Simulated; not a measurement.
# 119Sn Mössbauer parameters in SnSe

Cell: a computed structure from the Materials Project (it need not be an observed phase), ions relaxed with PBE at fixed cell.

Space group Pnma (No. 62); a = 11.6645, b = 4.1263, c = 4.7009 Å.

```
site  Wyckoff  site symmetry       x       y       z
  Sn       4c            .m.  0.6181  0.7500  0.3730
  Se       4c            .m.  0.1457  0.2500  0.5227
```

One atom of each set is listed.

Computed with an electronic-structure code: DFT, PBE, plane waves and PAW, scalar-relativistic, 420 eV cutoff, Γ-centred 3×8×7 k-points, Fermi–Dirac smearing 0.01 eV.

Isomer shifts (against SnO₂) follow from the electron density at the nucleus, δ = α(ρ − ρ₀), with α = 0.099 mm s⁻¹ a₀³ and ρ₀ = 183191.44 a₀⁻³ from a line fitted to 8 measured compounds at this level of theory (rms miss 0.12 mm/s). ΔE_Q = ½eQV_zz(1 + η²/3)^½ with Q = -0.132 b for the 23.9 keV state.

Problem. What would the 119Sn spectrum's parameters be?

Solution. 

```
site  atoms     first shell  ρ − ρ₀ (a₀⁻³)  δ (mm/s)  ΔE_Q (mm/s)     η
  Sn      4  3 Se at 2.80 Å           33.4      3.30         0.83  0.35
```

The shift of Sn is typical of Sn(II), and the large splitting points to a stereochemically active lone pair.

Without spin–orbit coupling (the program notes it for Sn) the gradients can shift by some per cent, and by up to a factor of two, as the program warns. Shifts outside the range of the fitted compounds (-0.5 to 3.2 mm/s for Sn) are extrapolations.

Timing: the run behind this (8 atoms in its input) took 5.8 min (wall time) on one thread of Arm Neoverse N1, with a peak memory of 0.83 GiB. Launch command: `dft run input.yaml --threads 1 --pin off --max-ram 3072MiB --backend cpu --events-out ev --progress --plain --runs-dir out`. The host was shared, so the time is rough. The program was a development build.
